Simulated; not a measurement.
Input file for the program:

Input:
```yaml
crystal:
  lattice:
    - [2.8372304552, 0.0, 0.0]
    - [-1.4186152276, 2.4571136506, 0.0]
    - [0.0, 0.0, 41.0]
  periodic: [true, true, false]
  atoms:
    - { symbol: H, position: [0.0, 0.0, 0.4111680283] }
    - { symbol: O, position: [0.0, 0.0, 0.4348280577] }
    - { symbol: Mo, position: [0.6666666667, 0.3333333333, 0.4695072107] }
    - { symbol: C, position: [0.0, 0.0, 0.5] }
    - { symbol: Mo, position: [0.3333333333, 0.6666666667, 0.5304927893] }
    - { symbol: O, position: [0.0, 0.0, 0.5651719423] }
    - { symbol: H, position: [0.0, 0.0, 0.5888319717] }
kpoints:
  mp_grid: { grid: [24, 24, 1] }
hamiltonian:
  xc: r2scan
  dispersion: d4
  pseudopotentials: { kind: paw }
scf:
  occupations: { method: gaussian, width: 0.05 }
relax:
  f_tol: 0.005
  max_steps: 150
output:
  eigenvalues: true
  stress: true
  write_potential: true
  volumetric_format: []
```

Output (shortened):

```
WARN output.stress: scf.convergence.dr2_threshold = 2.5e-8 eV (the default of a walk held to its f_tol) is looser than the 7e-10 eV advised for a printed …
Pseudopotential: H, paw, valence charge 1
Pseudopotential: O, paw, valence charge 6
Pseudopotential: Mo, paw, valence charge 14
Pseudopotential: C, paw, valence charge 4
Functional definition: r2SCAN
Crystal: 7 atoms, lattice volume = 285.827 Å³
Basis set: ecut = 500 eV, 7217 PW (Γ), exchange–correlation on 96×96×1200 points (64 copies of the dense FFT grid, shifted against one another)
Bands: 30, of which v1, the nominal top of the filled ones, is band 23 counted from 1 (22 counted from 0)
Symmetry: 12 space group operations
Space group: P-3m1 (ITA 164), of the structure as read, at distance tolerance 6.6e-5 Å
k-points: 61 of 576
SCF 1 converged in 9 iterations: F = -11355.336956 eV  dr2 = 1.35e-7
relax step   1: F+E_penalty+E_count = -11355.33695642 eV  Δ(F+E_penalty+E_count) = +0.000e0 eV  max|allowed force component| = 9.518e-1 eV/Å  Δτ_max = 0.0000 Å  (9 SCF iters, dr2 threshold 6.25e-7 eV, accepted)
Crystal: 7 atoms, lattice volume = 285.827 Å³
SCF 2 converged in 8 iterations: F = -11355.418685 eV  dr2 = 9.56e-6
relax step   2: F+E_penalty+E_count = -11355.41868458 eV  Δ(F+E_penalty+E_count) = -8.173e-2 eV  max|allowed force component| = 2.328e-1 eV/Å  Δτ_max = 0.0845 Å  (8 SCF iters, dr2 threshold 5.66e-5 eV, accepted)
Crystal: 7 atoms, lattice volume = 285.827 Å³
SCF 3 converged in 5 iterations: F = -11355.420376 eV  dr2 = 1.40e-6
relax step   3: F+E_penalty+E_count = -11355.42037576 eV  Δ(F+E_penalty+E_count) = -1.691e-3 eV  max|allowed force component| = 9.770e-2 eV/Å  Δτ_max = 0.0083 Å  (5 SCF iters, dr2 threshold 3.39e-6 eV, accepted)
Crystal: 7 atoms, lattice volume = 285.827 Å³
SCF 4 converged in 6 iterations: F = -11355.420629 eV  dr2 = 1.24e-7
relax step   4: F+E_penalty+E_count = -11355.42062911 eV  Δ(F+E_penalty+E_count) = -2.534e-4 eV  max|allowed force component| = 1.345e-3 eV/Å  Δτ_max = 0.0028 Å  (6 SCF iters, dr2 threshold 5.97e-7 eV, accepted)
Crystal: 7 atoms, lattice volume = 285.827 Å³
SCF 5 converged in 3 iterations: F = -11355.420629 eV  dr2 = 1.93e-8
relax step   5: F+E_penalty+E_count = -11355.42062917 eV  Δ(F+E_penalty+E_count) = -5.751e-8 eV  max|allowed force component| = 1.495e-3 eV/Å  Δτ_max = 0.0000 Å  (3 SCF iters, accepted)
Crystal: 7 atoms, lattice volume = 285.827 Å³
SCF 6 converged in 2 iterations: F = -11355.420629 eV  dr2 = 1.62e-8
WARN: The output density's exchange-correlation potential varies sharply where the density is thin …
SCF converged after 2 iterations
Stability not checked: this state was not tested for a lower state beside it, because too few of the mixer's solves of this state at the end of the SCF gave a …
Free energy (F): -11355.420629 eV
Harris-Foulkes:  -11355.420629 eV  (|F-HF|=8.77e-10)
Internal energy: -11355.417056 eV  (E = F + TS)
E sigma→0 (E₀):  -11355.418842 eV
Entropy (-TS):   -0.003574 eV (-0.511 meV/atom)
Fermi energy:    -2.499828 eV
--- Per-component energies (eV) ---
  E_band       = -1100.038904
  E_kinetic    = 1362.136344
  E_local      = -222406.777231  (includes V_loc(G=0)·N_el)
  E_nonlocal   = 411.336116
  E_hartree    = 110335.300871
  E_xc         = -571.097657
  E_vxc        = -817.453432  (∫ρ·V_xc dr)
  E_paw        = -6857.589403  (= ΣΔE_a)
  E_vpaw       = -372.437252  (= ΣTr[D̂ρ^β])
  E_aug_tail   = 0.001259  (compensation charges beyond the density's cutoff)
  E_vtau       = 52.496983  (kinetic-family band-sum trace: ∫τ·v_τ [+ j·A + Jᵃ·Aᵃ] dr)
  E_ewald      = 106372.353760
  E_disp       = -0.550049  (pairwise vdW)
  E_core_change = -0.531063  (= ΣΔE_core)
  E_smearing   = -0.003574  (= −TS)
  E_closure    = 0.000000  (closes the sum)
  Σ components = -11355.420629   (vs F -11355.420629, Δ=0.00e0)
--- Forces (eV/Å), atoms counted from 1 ---
  atom   1  H      0.00000000     0.00000000     0.00074420
  atom   2  O      0.00000000     0.00000000    -0.00068176
  atom   3  Mo     0.00000000     0.00000000    -0.00162581
  atom   4  C      0.00000000     0.00000000     0.00000000
  atom   5  Mo     0.00000000     0.00000000     0.00162581
  atom   6  O      0.00000000     0.00000000     0.00068176
  atom   7  H      0.00000000     0.00000000    -0.00074420
  max |Σ_I F_I| component: 7.37e-17 eV/Å
--- 2D stress c σ (N/m, compression-positive) ---
       15.721008       0.000000       0.000000
        0.000000      15.721008       0.000000
        0.000000       0.000000       0.000000
  P = ½ c Tr σ = 15.7210 N/m
--- Band table (eV; the first three rows and the last of 61) ---
  k-point 0: bands = ["-66.9919", "-66.9415", "-40.8102", "-40.3726", "-39.7567", "-39.7567", "-39.7330", "-39.7330", "-26.5532", "-26.5168", "-17.2544", "-14.2306", "-13.2773", "-9.6997", "-8.5505", "-8.5505", "-8.4634", "-8.4634", "-7.3053", "-7.3053", …
  k-point 1: bands = ["-66.9889", "-66.9388", "-40.8048", "-40.3703", "-39.7780", "-39.7624", "-39.7533", "-39.7364", "-26.5425", "-26.5076", "-17.2271", "-14.2072", "-13.2868", "-9.6878", "-8.6186", "-8.5334", "-8.5073", "-8.4620", "-7.3651", "-7.3306", …
  k-point 2: bands = ["-66.9800", "-66.9311", "-40.7886", "-40.3640", "-39.8399", "-39.8124", "-39.7784", "-39.7469", "-26.5115", "-26.4806", "-17.1481", "-14.1417", "-13.3138", "-9.6566", "-8.8077", "-8.6342", "-8.4949", "-8.4563", "-7.5325", "-7.3950", …
  k-point 60: bands = ["-66.7769", "-66.7769", "-40.6673", "-40.5485", "-40.5485", "-40.5427", "-40.2640", "-40.2640", "-25.9005", "-25.8931", "-15.6641", "-13.4006", "-13.3881", "-11.1817", "-11.1817", "-10.0424", "-10.0424", "-8.8469", "-8.7276", "-8.7276", …
--- Relaxed structure (5 steps of the walk, 5 accepted, 0 SCFs on fresh bases) ---
  F+E_penalty+E_count = -11355.42062917 eV   max|allowed force component| = 1.495e-3 eV/Å
  cell:  # Å, volume = 285.8273 Å³
    - [2.837230455203414, 0.0, 0.0]
    - [-1.418615227601707, 2.4571136505970435, 0.0]
    - [0.0, 0.0, 41.0]
  atoms:
    - { symbol: H, position: [-3.4380744272146203e-18, 0.0, 0.4093121630831388] }
    - { symbol: O, position: [-3.209522100161609e-18, 0.0, 0.4330955645400823] }
    - { symbol: Mo, position: [0.6666666666666667, 0.3333333333333333, 0.46810417608295557] }
    - { symbol: C, position: [0.0, 0.0, 0.5] }
    - { symbol: Mo, position: [0.3333333333333333, 0.6666666666666667, 0.5318958239170445] }
    - { symbol: O, position: [3.2095221001616092e-18, 0.0, 0.5669044354599178] }
    - { symbol: H, position: [3.4380744272146188e-18, 0.0, 0.5906878369168613] }
```

Cost: roughly 5 core-minutes on shared cores.

This run is a variant of the relaxed cell: strain -4 % along x, -4 % along y, atoms relaxed.

The layer was typed in or built on a layer type; whether it exists free-standing was not checked. The strained cell keeps its size and symmetry.

Potentials: the later of the program's two PAW sets.

The program is a plane-wave DFT code.
